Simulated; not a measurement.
Input file for the program:

Input:
```yaml
crystal:
  lattice:
    - [2.9687650611, 0.0, 0.0]
    - [-1.4843825306, 2.5710259608, 0.0]
    - [0.0, 0.0, 37.0]
  periodic: [true, true, false]
  atoms:
    - { symbol: O, position: [0.3333333333, 0.6666666667, 0.4309163709] }
    - { symbol: Mo, position: [0.6666666667, 0.3333333333, 0.462831875] }
    - { symbol: C, position: [0.0, 0.0, 0.5004871173] }
    - { symbol: Mo, position: [0.3333333333, 0.6666666667, 0.5363530759] }
    - { symbol: O, position: [0.0, 0.0, 0.5690836291] }
kpoints:
  mp_grid: { grid: [24, 24, 1] }
basis: { xc_grid: 2 }
hamiltonian:
  xc: pbe
  pseudopotentials: { kind: paw }
scf:
  occupations: { method: gaussian, width: 0.05 }
relax:
  f_tol: 0.005
  max_steps: 150
output:
  eigenvalues: true
  stress: true
  write_potential: true
  volumetric_format: []
```

Output (shortened):

```
WARN output.stress: scf.convergence.dr2_threshold = 2.5e-8 eV (the default of a walk held to its f_tol) is looser than the 5e-10 eV advised for a printed …
Pseudopotential: O, paw, valence charge 6
Pseudopotential: Mo, paw, valence charge 14
Pseudopotential: C, paw, valence charge 4
Functional definition: PBE
Crystal: 5 atoms, lattice volume = 282.413 Å³
Basis set: ecut = 420 eV, 5391 PW (Γ), exchange–correlation on 40×40×500 points (8 copies of the dense FFT grid, shifted against one another)
Bands: 27, of which v1, the nominal top of the filled ones, is band 22 counted from 1 (21 counted from 0)
Symmetry: 6 space group operations
Space group: P3m1 (ITA 156), of the structure as read, at distance tolerance 6.6e-5 Å
k-points: 61 of 576 (time reversal used)
SCF iter   1: F=—  HF=-11297.640894 eV  |F-HF|=—  |Δ(HF+E_count)|=         —  Δρ=5.42e-3  dr2=1.11e-1  ethr=1.77e-3  ⟨swp⟩=16.7  Hψ=13717  notcnv=0
preconditioner: auto → LDOS
SCF iter   2: F=—  HF=-11297.639450 eV  |F-HF|=—  |Δ(HF+E_count)|=   1.44e-3  Δρ=2.03e-3  dr2=1.41e-2  ethr=2.53e-4  ⟨swp⟩=3.8  Hψ=4439  notcnv=0  defer=47
SCF iter   3: F=—  HF=-11297.638549 eV  |F-HF|=—  |Δ(HF+E_count)|=   9.02e-4  Δρ=8.40e-4  dr2=6.38e-3  ethr=3.21e-5  ⟨swp⟩=3.8  Hψ=4375  notcnv=0  defer=48
SCF iter   4: F=—  HF=-11297.638106 eV  |F-HF|=—  |Δ(HF+E_count)|=   4.42e-4  Δρ=3.98e-4  dr2=9.16e-4  ethr=1.45e-5  ⟨swp⟩=2.5  Hψ=2367  notcnv=0  defer=47
SCF iter   5: F=—  HF=-11297.638006 eV  |F-HF|=—  |Δ(HF+E_count)|=   1.00e-4  Δρ=9.18e-5  dr2=1.00e-4  ethr=2.08e-6  ⟨swp⟩=3.0  Hψ=3469  notcnv=0  defer=47
SCF iter   6: F=—  HF=-11297.637990 eV  |F-HF|=—  |Δ(HF+E_count)|=   1.65e-5  Δρ=2.05e-5  dr2=3.64e-6  ethr=2.28e-7  ⟨swp⟩=2.6  Hψ=2918  notcnv=0  defer=47
SCF iter   7: F=-11297.637993 eV  HF=-11297.637992 eV  |F-HF|=5.48e-7  |Δ(HF+E_count)|=   2.58e-6  Δρ=7.71e-6  dr2=1.48e-7  ethr=1.42e-9  ⟨swp⟩=27.3  Hψ=23747  notcnv=0
SCF 1 converged in 7 iterations: F = -11297.637993 eV  dr2 = 1.48e-7
  Residual-converged pass: ⟨swp⟩=1.0  Hψ=1891  notcnv=0  max |occ|·‖R‖ = 7.1e-9 eV (tolerance 1.0e-8 eV)  dr2=1.48e-7  dr2_onsite=5.85e-9  max |Δocc| = 2.3e-10
relax step   1: F+E_penalty+E_count = -11297.63799277 eV  Δ(F+E_penalty+E_count) = +0.000e0 eV  max|allowed force component| = 6.118e-1 eV/Å  Δτ_max = 0.0000 Å  (7 SCF iters, dr2 threshold 6.25e-7 eV, accepted)
Crystal: 5 atoms, lattice volume = 282.413 Å³
iter 1 solved again at ethr=8.84e-5 eV; its pass at ethr=3.10e-3 eV (dr2=3.89e-2 eV) is discarded
SCF iter   1: F=—  HF=-11297.668111 eV  |F-HF|=—  |Δ(HF+E_count)|=         —  Δρ=4.58e-3  dr2=3.83e-2  ethr=8.84e-5  ⟨swp⟩=3.9  Hψ=8159  notcnv=0  defer=46
preconditioner: auto → LDOS
SCF iter   2: F=—  HF=-11297.662622 eV  |F-HF|=—  |Δ(HF+E_count)|=   5.49e-3  Δρ=2.62e-3  dr2=1.61e-2  ethr=8.71e-5  ⟨swp⟩=3.5  Hψ=3850  notcnv=0  defer=47
SCF iter   3: F=—  HF=-11297.659473 eV  |F-HF|=—  |Δ(HF+E_count)|=   3.15e-3  Δρ=4.77e-4  dr2=8.66e-4  ethr=3.65e-5  ⟨swp⟩=3.0  Hψ=3426  notcnv=0  defer=46
SCF iter   4: F=—  HF=-11297.659732 eV  |F-HF|=—  |Δ(HF+E_count)|=   2.59e-4  Δρ=2.14e-4  dr2=2.55e-4  ethr=1.97e-6  ⟨swp⟩=3.4  Hψ=3508  notcnv=0  defer=46
SCF iter   5: F=—  HF=-11297.659736 eV  |F-HF|=—  |Δ(HF+E_count)|=   3.95e-6  Δρ=7.61e-5  dr2=6.30e-5  ethr=5.80e-7  ⟨swp⟩=3.4  Hψ=3413  notcnv=0  defer=46
SCF iter   6: F=-11297.659755 eV  HF=-11297.659758 eV  |F-HF|=3.19e-6  |Δ(HF+E_count)|=   2.21e-5  Δρ=2.31e-5  dr2=8.06e-6  ethr=5.32e-8  ⟨swp⟩=30.4  Hψ=26813  notcnv=0
SCF 2 converged in 6 iterations: F = -11297.659755 eV  dr2 = 8.06e-6
  Residual-converged pass: ⟨swp⟩=1.1  Hψ=1895  notcnv=0  max |occ|·‖R‖ = 7.1e-9 eV (tolerance 1.0e-8 eV)  dr2=8.06e-6  dr2_onsite=4.51e-8  max |Δocc| = 1.3e-10
relax step   2: F+E_penalty+E_count = -11297.65975470 eV  Δ(F+E_penalty+E_count) = -2.176e-2 eV  max|allowed force component| = 2.804e-1 eV/Å  Δτ_max = 0.0638 Å  (6 SCF iters, dr2 threshold 2.34e-5 eV, accepted)
Crystal: 5 atoms, lattice volume = 282.413 Å³
SCF iter   1: F=—  HF=-11297.662498 eV  |F-HF|=—  |Δ(HF+E_count)|=         —  Δρ=9.52e-4  dr2=1.78e-3  ethr=3.66e-5  ⟨swp⟩=3.1  Hψ=4135  notcnv=0  defer=46
preconditioner: auto → LDOS
SCF iter   2: F=—  HF=-11297.662323 eV  |F-HF|=—  |Δ(HF+E_count)|=   1.76e-4  Δρ=5.86e-4  dr2=8.49e-4  ethr=4.05e-6  ⟨swp⟩=4.2  Hψ=4949  notcnv=0  defer=46
SCF iter   3: F=—  HF=-11297.662111 eV  |F-HF|=—  |Δ(HF+E_count)|=   2.11e-4  Δρ=1.19e-4  dr2=4.54e-5  ethr=1.93e-6  ⟨swp⟩=3.1  Hψ=3307  notcnv=0  defer=46
SCF iter   4: F=—  HF=-11297.662154 eV  |F-HF|=—  |Δ(HF+E_count)|=   4.28e-5  Δρ=3.51e-5  dr2=1.24e-5  ethr=1.03e-7  ⟨swp⟩=3.6  Hψ=3656  notcnv=0  defer=46
SCF iter   5: F=-11297.662157 eV  HF=-11297.662155 eV  |F-HF|=2.09e-6  |Δ(HF+E_count)|=   1.22e-6  Δρ=1.35e-5  dr2=2.46e-6  ethr=1.12e-8  ⟨swp⟩=26.5  Hψ=23331  notcnv=0
SCF 3 converged in 5 iterations: F = -11297.662157 eV  dr2 = 2.46e-6
relax step   3: F+E_penalty+E_count = -11297.66215727 eV  Δ(F+E_penalty+E_count) = -2.403e-3 eV  max|allowed force component| = 3.667e-2 eV/Å  Δτ_max = 0.0125 Å  (5 SCF iters, dr2 threshold 4.91e-6 eV, accepted)
Crystal: 5 atoms, lattice volume = 282.413 Å³
SCF iter   1: F=—  HF=-11297.662180 eV  |F-HF|=—  |Δ(HF+E_count)|=         —  Δρ=7.38e-5  dr2=2.52e-5  ethr=1.83e-7  ⟨swp⟩=3.2  Hψ=4245  notcnv=0
preconditioner: auto → LDOS
SCF iter   2: F=—  HF=-11297.662188 eV  |F-HF|=—  |Δ(HF+E_count)|=   7.81e-6  Δρ=4.07e-5  dr2=5.43e-6  ethr=5.73e-8  ⟨swp⟩=3.5  Hψ=4231  notcnv=0
SCF iter   3: F=—  HF=-11297.662190 eV  |F-HF|=—  |Δ(HF+E_count)|=   2.03e-6  Δρ=9.91e-6  dr2=1.33e-6  ethr=1.23e-8  ⟨swp⟩=3.4  Hψ=3593  notcnv=0
SCF iter   4: F=—  HF=-11297.662190 eV  |F-HF|=—  |Δ(HF+E_count)|=   5.70e-7  Δρ=4.06e-6  dr2=3.04e-7  ethr=3.02e-9  ⟨swp⟩=2.3  Hψ=2539  notcnv=0
SCF iter   5: F=-11297.662191 eV  HF=-11297.662191 eV  |F-HF|=8.08e-8  |Δ(HF+E_count)|=   4.55e-7  Δρ=1.16e-6  dr2=9.67e-9  ethr=1.91e-10  ⟨swp⟩=20.5  Hψ=19436  notcnv=0
SCF 4 converged in 5 iterations: F = -11297.662191 eV  dr2 = 9.67e-9
relax step   4: F+E_penalty+E_count = -11297.66219094 eV  Δ(F+E_penalty+E_count) = -3.366e-5 eV  max|allowed force component| = 7.028e-3 eV/Å  Δτ_max = 0.0010 Å  (5 SCF iters, accepted)
Crystal: 5 atoms, lattice volume = 282.413 Å³
SCF iter   1: F=—  HF=-11297.662215 eV  |F-HF|=—  |Δ(HF+E_count)|=         —  Δρ=2.32e-5  dr2=3.80e-6  ethr=7.72e-8  ⟨swp⟩=2.1  Hψ=3228  notcnv=0
preconditioner: auto → LDOS
SCF iter   2: F=—  HF=-11297.662191 eV  |F-HF|=—  |Δ(HF+E_count)|=   2.39e-5  Δρ=1.13e-5  dr2=5.18e-7  ethr=8.64e-9  ⟨swp⟩=3.6  Hψ=3778  notcnv=0
SCF iter   3: F=—  HF=-11297.662192 eV  |F-HF|=—  |Δ(HF+E_count)|=   5.71e-7  Δρ=3.46e-6  dr2=1.41e-7  ethr=1.18e-9  ⟨swp⟩=3.2  Hψ=3115  notcnv=0
SCF iter   4: F=-11297.662192 eV  HF=-11297.662192 eV  |F-HF|=1.35e-7  |Δ(HF+E_count)|=   3.62e-8  Δρ=1.18e-6  dr2=1.98e-8  ethr=5.68e-11  ⟨swp⟩=16.4  Hψ=19729  notcnv=0
SCF 5 converged in 4 iterations: F = -11297.662192 eV  dr2 = 1.98e-8
relax step   5: F+E_penalty+E_count = -11297.66219194 eV  Δ(F+E_penalty+E_count) = -1.003e-6 eV  max|allowed force component| = 4.303e-3 eV/Å  Δτ_max = 0.0004 Å  (4 SCF iters, accepted)
WARN: The output density's exchange-correlation potential varies sharply where the density is thin …
the relaxation is at rest under the 6 symmetry operations that the run kept from its start: a minimum is not shown …
SCF converged after 4 iterations
Stability not checked: this state was not tested for a lower state beside it, because too few of the mixer's solves of this state at the end of the SCF gave a …
Free energy (F): -11297.662192 eV
Harris-Foulkes:  -11297.662192 eV  (|F-HF|=1.35e-7)
Internal energy: -11297.658549 eV  (E = F + TS)
E sigma→0 (E₀):  -11297.660371 eV
Entropy (-TS):   -0.003643 eV (-0.729 meV/atom)
Fermi energy:    -6.739345 eV
--- Per-component energies (eV) ---
  E_band       = -1164.181994
  E_kinetic    = 1316.055931
  E_local      = -168460.933117  (includes V_loc(G=0)·N_el)
  E_nonlocal   = 404.921846
  E_hartree    = 83321.090594
  E_xc         = -561.476817
  E_vxc        = -704.443439  (∫ρ·V_xc dr)
  E_paw        = -6814.925881  (= ΣΔE_a)
  E_vpaw       = -361.969131  (= ΣTr[D̂ρ^β])
  E_aug_tail   = 0.004919  (compensation charges beyond the density's cutoff)
  E_ewald      = 79497.603977
  E_smearing   = -0.003643  (= −TS)
  E_closure    = 0.000000  (closes the sum)
  Σ components = -11297.662192   (vs F -11297.662192, Δ=0.00e0)
  [band-id]    e_kinetic+e_local+e_nonlocal+2·e_hartree+e_vxc+e_vpaw+e_augmentation_tail = -1164.181804   (vs E_band -1164.181994, Δ=1.91e-4)
--- Forces (eV/Å), atoms counted from 1 ---
  atom   1  O      0.00000000     0.00000000     0.00026359
  atom   2  Mo     0.00000000     0.00000000     0.00082511
  atom   3  C      0.00000000     0.00000000    -0.00382054
  atom   4  Mo     0.00000000     0.00000000     0.00431594
  atom   5  O      0.00000000     0.00000000    -0.00152060
  max |Σ_I F_I| component: 6.35e-5 eV/Å
--- 2D stress c σ (N/m, compression-positive) ---
       -6.732074       0.000000       0.000000
        0.000000      -6.732074       0.000000
        0.000000       0.000000       0.000000
  P = ½ c Tr σ = -6.7321 N/m
--- Band table (eV; the first three rows and the last of 61) ---
  k-point 0: bands = ["-68.8378", "-68.5995", "-42.9928", "-42.6637", "-42.6255", "-42.6255", "-42.3279", "-42.3279", "-25.9761", "-25.3005", "-19.0805", "-14.0588", "-12.3812", "-12.3812", "-12.1353", "-11.2848", "-11.2848", "-9.3435", "-9.3435", "-8.7776", …
  k-point 1: bands = ["-68.8362", "-68.5980", "-42.9892", "-42.6670", "-42.6344", "-42.6285", "-42.3410", "-42.3307", "-25.9666", "-25.2911", "-19.0730", "-14.0242", "-12.4500", "-12.3611", "-12.0840", "-11.3015", "-11.2649", "-9.4665", "-9.4044", "-8.7526", …
  k-point 2: bands = ["-68.8316", "-68.5935", "-42.9789", "-42.6934", "-42.6433", "-42.6370", "-42.3791", "-42.3390", "-25.9394", "-25.2640", "-19.0500", "-13.9244", "-12.5742", "-12.3042", "-12.0243", "-11.3265", "-11.2085", "-9.7672", "-9.5615", "-8.7414", …
  k-point 60: bands = ["-68.7325", "-68.4981", "-43.1902", "-43.1284", "-42.8898", "-42.8368", "-42.6813", "-42.5634", "-25.5492", "-24.8250", "-18.0345", "-13.3945", "-12.9705", "-12.7992", "-12.0144", "-11.7503", "-11.2668", "-10.7890", "-10.4672", …
--- Relaxed structure (5 steps of the walk, 5 accepted, 0 SCFs on fresh bases) ---
  F+E_penalty+E_count = -11297.66219194 eV   max|allowed force component| = 4.303e-3 eV/Å
  cell:  # Å, volume = 282.4126 Å³
    - [2.9687650611113963, 2.8867579910428894e-11, 0.0]
    - [-1.4843825305806981, 2.571025960775697, 0.0]
    - [0.0, 0.0, 37.0]
  atoms:
    - { symbol: O, position: [0.3333333333333333, 0.6666666666666666, 0.43243998173349263] }
    - { symbol: Mo, position: [0.6666666666666667, 0.3333333333333333, 0.4632840287728523] }
    - { symbol: C, position: [-1.4802973661453342e-17, -2.3684757860264052e-17, 0.5003378725684459] }
    - { symbol: Mo, position: [0.3333333333333333, 0.6666666666666666, 0.5356163115983983] }
    - { symbol: O, position: [-1.4802973661453342e-17, -2.3684757860264052e-17, 0.5679938735268106] }
```

Cost: about 6 core-minutes (a rough figure) on shared cores.

This run is a variant of the relaxed cell: strain +2 % along x, +2 % along y, atoms relaxed.

The layer was typed in or built on a layer type; whether it exists free-standing was not checked. The strained cell keeps its size and symmetry.

Potentials: the later of the program's two PAW sets.

The program is a plane-wave DFT code.
